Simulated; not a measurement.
## Property card for Te$_{2}$Mo

Te$_{2}$Mo:
```cif
data_Mo4Te8
_chemical_formula_sum 'Mo4 Te8'
_space_group_name_H-M_alt 'P 1'
_space_group_IT_number 1
_cell_length_a 6.75723
_cell_length_b 6.69415
_cell_length_c 6.97401
_cell_angle_alpha 90.000
_cell_angle_beta 99.452
_cell_angle_gamma 90.000
loop_
_space_group_symop_operation_xyz
  'x, y, z'
loop_
_atom_site_label
_atom_site_type_symbol
_atom_site_fract_x
_atom_site_fract_y
_atom_site_fract_z
_atom_site_occupancy
Mo1 Mo 0.27900 0.04733 0.20060 1
Mo2 Mo 0.72100 0.54733 0.29940 1
Mo3 Mo 0.72100 0.95267 0.79940 1
Mo4 Mo 0.27900 0.45267 0.70060 1
Te1 Te 0.08051 0.34730 0.34438 1
Te2 Te 0.91949 0.84730 0.15562 1
Te3 Te 0.91949 0.65270 0.65562 1
Te4 Te 0.08051 0.15270 0.84438 1
Te5 Te 0.44879 0.76277 0.49111 1
Te6 Te 0.55121 0.26277 0.00889 1
Te7 Te 0.55121 0.23723 0.50889 1
Te8 Te 0.44879 0.73723 0.99111 1
```

Space group P2_1/c (No. 14); conventional cell a = 6.757 Å, b = 6.694 Å, c = 6.974 Å, α = γ = 90.00°, β = 99.45°.

Method: PBE in a plane-wave PAW code. Structure relaxed to zero pressure with the same functional. Other levels are named where they apply.

### Cell and energy

```
Item                                                          Value
-----------------------------------------------------  ------------
Volume per atom                                            25.93 Å³
Density                                                  7.50 g/cm³
Formation energy from the elements (no fitted shifts)  0.15 eV/atom
```

### Electronic structure

```
Property                                                                    Result
------------------------------------  --------------------------------------------
Electronic character                                             metallic (no gap)
Density of states at the Fermi level  0.89 states/eV per atom (mean over ±0.08 eV)
```

A made-up cell: these elements were put on the sites of a structure type; neither database checked (COD, Materials Project) lists it. It is not the phase usual at ambient conditions (space group No. 194). The cell was relaxed with PBE under the symmetry of its start; its stability against distortions is not shown here. No spin polarisation was allowed. The references are the lowest solids computed at this level, not always the standard phases. Scalar-relativistic: spin–orbit coupling is off unless named, which matters more the heavier the elements.

Potentials: the later of the program's two PAW sets.
